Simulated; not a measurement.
InP (wurtzite), relaxed with HSE06 (plane waves, PAW): a = b = 4.1678 Å, c = 6.8336 Å, α = β = 90.00°, γ = 120.00°.

| Quantity | Result |
|---|---|
| gap (eV) | 1.44 |
| B₀ by P(V) fit (GPa) | 69.1 |

Question: The same phase is relaxed and computed with r²SCAN in the same code. What are the cell and these values now?

Answer: a = 4.170 Å, b = 4.170 Å, c = 6.846 Å, α = 90.00°, β = 90.00°, γ = 120.00°.

* **gap (eV)**: 1.09
* **B₀ by P(V) fit (GPa)**: 67.9

Not the usual ambient phase: InP, wurtzite. All cells were relaxed under the symmetry of their starts (and spin orders); stability against distortions was not tested throughout. Scalar-relativistic: spin–orbit coupling is off unless named, which matters more the heavier the elements.

Potentials: the earlier of the program's two PAW sets. The files were generated under PBE; for other functionals the program regenerates the frozen cores, and for LDA and PBEsol the local potential too.

The program is a plane-wave DFT code.
